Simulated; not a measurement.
Input:

Input:
```yaml
crystal:
  lattice:
    - [3.6399997966, 0.0, 0.0]
    - [-1.8199998983, 3.1523322936, 0.0]
    - [0.0, 0.0, 5.78032]
  atoms:
    - { symbol: Gd, position: [0.3333333333, 0.6666666667, 0.75], spin: 7.0 }
    - { symbol: Gd, position: [0.6666666667, 0.3333333333, 0.25], spin: 7.0 }
kpoints:
  mp_grid: { grid: [10, 10, 6] }
basis: { xc_grid: 2 }
hamiltonian:
  xc: pbe
  pseudopotentials: { kind: paw }
magnetization: { spin_polarized: true }
scf:
  occupations: { method: gaussian, width: 0.1 }
relax:
  f_tol: 0.02
  max_steps: 150
  cell: {}
output: { eigenvalues: true, populations: true }
```

Output (shortened):

```
Gd: projections on atomic orbitals take those of the free atom [Kr 4d10] 4f7 5s2 5p6 5d1 6s2, of charge +0.00 (hamiltonian.pseudopotentials.projection_atoms) …
Pseudopotential: Gd, paw, valence charge 18
Functional definition: PBE
Crystal: 2 atoms, lattice volume = 66.326 Å³
Basis set: ecut = 420 eV, 1291 PW (Γ), exchange–correlation on 50×50×80 points (8 copies of the dense FFT grid, shifted against one another)
Bands: 30, of which v1, the nominal top of the filled ones, is band 18 counted from 1 (17 counted from 0)
Symmetry: 24 space group operations
Space group: P63/mmc (ITA 194), of the structure as read, at distance tolerance 4.0e-5 Å
k-points: 56 of 600
Starting moments: Σ|m| = 14 μB on 2 of 2 sites
Mixer restart at iter 1: flushing history
spin=Collinear: Kerker preconditioning applied to the charge; magnetization (m = ρ↑ − ρ↓) channel mixes plain (no charge-response kernel on spin).
SCF 1 converged in 13 iterations: F = -18664.446731 eV  dr2 = 8.90e-11
relax step   1: F+E_penalty+E_count = -18664.44673147 eV  Δ(F+E_penalty+E_count) = +0.000e0 eV  max|allowed force component| = 2.776e-17 eV/Å  Δτ_max = 0.0000 Å  P = +0.454 GPa  Ω = 66.326 Å³  (13 SCF iters, dr2 threshold 1.00e-7 eV, accepted)
Crystal: 2 atoms, lattice volume = 67.099 Å³
Basis set: ecut = 420 eV, 1315 PW (Γ), exchange–correlation on 50×50×80 points (8 copies of the dense FFT grid, shifted against one another)
Starting moments: Σ|m| = 14 μB on 2 of 2 sites; this step starts from the density that it was given
spin=Collinear: Kerker preconditioning applied to the charge; magnetization (m = ρ↑ − ρ↓) channel mixes plain (no charge-response kernel on spin).
SCF 2 converged in 7 iterations: F = -18664.448093 eV  dr2 = 4.71e-8
relax step   2: F+E_penalty+E_count = -18664.44809347 eV  Δ(F+E_penalty+E_count) = -1.362e-3 eV  max|allowed force component| = 3.354e-17 eV/Å  Δτ_max = 0.0000 Å  P = +0.044 GPa  Ω = 67.099 Å³  energy of the carried Pulay correction = -1.603e-4 eV  (7 SCF …
Crystal: 2 atoms, lattice volume = 67.189 Å³
spin=Collinear: Kerker preconditioning applied to the charge; magnetization (m = ρ↑ − ρ↓) channel mixes plain (no charge-response kernel on spin).
SCF 3 converged in 6 iterations: F = -18664.448118 eV  dr2 = 1.75e-8
relax step   3: F+E_penalty+E_count = -18664.44811775 eV  Δ(F+E_penalty+E_count) = -2.428e-5 eV  max|allowed force component| = 2.776e-17 eV/Å  Δτ_max = 0.0000 Å  P = -0.002 GPa  Ω = 67.189 Å³  energy of the carried Pulay correction = -1.786e-4 eV  (6 SCF …
Crystal: 2 atoms, lattice volume = 67.189 Å³
spin=Collinear: Kerker preconditioning applied to the charge; magnetization (m = ρ↑ − ρ↓) channel mixes plain (no charge-response kernel on spin).
SCF 4 converged in 6 iterations: F = -18664.448311 eV  dr2 = 1.44e-11
relax step   4: F+E_penalty+E_count = -18664.44831113 eV  Δ(F+E_penalty+E_count) = -1.934e-4 eV  max|allowed force component| = 2.776e-17 eV/Å  Δτ_max = 0.0000 Å  P = +0.002 GPa  Ω = 67.189 Å³  stress off target by 1.24e-2 GPa  SCF on the basis re-selected at …
the relaxation's final electronic state is not compared with the one that a single-point calculation of its input finds at the relaxed geometry …
SCF converged after 6 iterations
Magnetization: 15.3540 μB (25.6770 up, 10.3230 down)
Absolute magnetization: 15.3540 μB (∫|ρ↑−ρ↓|, with the PAW one-centre terms)
Spin contamination: 0.0176 ħ² per cell (⟨S²⟩ above its minimum at these occupations)
Per-site moments (μB) at R_I (Å): [(7.38087697834554, 1.483523204359959), (7.380876978345538, 1.483523204359959)]
Free energy (F): -18664.448311 eV
Harris-Foulkes:  -18664.448311 eV  (|F-HF|=1.09e-11)
Internal energy: -18664.433302 eV  (E = F + TS)
E sigma→0 (E₀):  -18664.440806 eV
Entropy (-TS):   -0.015010 eV (-7.505 meV/atom)
Fermi energy:    12.020642 eV
--- Per-component energies (eV) ---
  E_band       = -73.314406
  E_kinetic    = 804.251562
  E_local      = -4270.735425  (includes V_loc(G=0)·N_el)
  E_nonlocal   = 578.905366
  E_hartree    = 1763.308768
  E_xc         = -465.538170
  E_vxc        = -504.543153  (∫ρ·V_xc dr)
  E_paw        = -12898.895154  (= ΣΔE_a)
  E_vpaw       = -207.810039  (= ΣTr[D̂ρ^β])
  E_aug_tail   = 0.000000  (compensation charges beyond the density's cutoff)
  E_ewald      = -4175.730250
  E_smearing   = -0.015010  (= −TS)
  E_closure    = 0.000000  (closes the sum)
  Σ components = -18664.448311   (vs F -18664.448311, Δ=0.00e0)
--- Forces (eV/Å), atoms counted from 1 ---
  atom   1  Gd     0.00000000     0.00000000     0.00000000
  atom   2  Gd     0.00000000     0.00000000     0.00000000
  max |Σ_I F_I| component: 0.00e0 eV/Å
--- Stress (GPa, compression-positive) ---
       -0.003863       0.000000       0.000000
        0.000000      -0.003863       0.000000
        0.000000       0.000000       0.012417
  P = ⅓ Tr σ = 0.0016 GPa (0.016 kbar)
--- Band table (eV; the first three rows and the last of 112) ---
  k-point 0 ↑: bands = ["-33.2614", "-33.1978", "-11.0279", "-10.4429", "-10.4429", "-10.3437", "-10.3437", "-10.3341", "6.9690", "7.1772", "7.2017", "7.2059", "7.2480", "7.2480", "7.2521", "7.2521", "7.2692", "7.2731", "7.2731", "7.3064", "7.3064", "7.3339", …
  k-point 1 ↑: bands = ["-33.2572", "-33.2021", "-10.9844", "-10.4363", "-10.4363", "-10.3839", "-10.3504", "-10.3504", "7.1277", "7.1857", "7.1958", "7.2320", "7.2320", "7.2358", "7.2592", "7.2592", "7.2668", "7.2743", "7.2743", "7.3161", "7.3161", "7.3342", …
  k-point 2 ↑: bands = ["-33.2456", "-33.2138", "-10.8634", "-10.5171", "-10.4182", "-10.4182", "-10.3686", "-10.3686", "7.1646", "7.1829", "7.2236", "7.2236", "7.2239", "7.2393", "7.2393", "7.2584", "7.2990", "7.2990", "7.3235", "7.3235", "7.3352", "7.3376", …
  k-point 55 ↓: bands = ["-29.9939", "-29.9939", "-8.5532", "-8.5532", "-8.3339", "-8.3339", "-8.0301", "-8.0301", "11.6362", "11.6362", "12.0680", "12.0680", "12.4067", "12.4067", "12.4422", "12.4422", "12.4579", "12.4579", "12.5354", "12.5354", "12.6132", …
--- Relaxed structure (3 steps of the walk, 3 accepted, 1 SCFs on fresh bases) ---
  F+E_penalty+E_count = -18664.44831113 eV   max|allowed force component| = 2.776e-17 eV/Å   (the final SCF, on the basis selected at the relaxed cell)
  cell:  # Å, volume = 67.1886 Å³
    - [3.6477748261499676, 0.0, 0.0]
    - [-1.8238874130749838, 3.1590656667312365, 0.0]
    - [0.0, 0.0, 5.830545643923298]
  atoms:
    - { symbol: Gd, position: [0.33333333333333326, 0.6666666666666665, 0.75] }
    - { symbol: Gd, position: [0.6666666666666665, 0.33333333333333326, 0.25] }
--- Löwdin populations: 2 sites ---
  site symbol       q [e]    m [muB]
     0     Gd     17.9567     7.6590
     1     Gd     17.9567     7.6590
  spilling = 0.002405 (of n_electrons = 36.000000)
```

Cost: around 60 core-seconds (rough) on shared cores.

Space group P6_3/mmc (hcp (Mg type)). The cell was relaxed with PBE under the symmetry of its start, which the ferromagnetic order keeps. The run shown is ferromagnetic, from the moments given; the last run of the workflow is antiferromagnetic, chosen from 5 collinear starts compared on coarse meshes (ties went to the first, and starts can fall back to one state), not a proven ground state. Textbook magnetic order: ferromagnetic. The 4f shell is in the valence, and the state reached may lie above the lowest one. No Hubbard U is applied. Scalar-relativistic: spin–orbit coupling is off unless named, which matters more the heavier the elements.

Potentials: the later of the program's two PAW sets.

The program is a plane-wave DFT code.
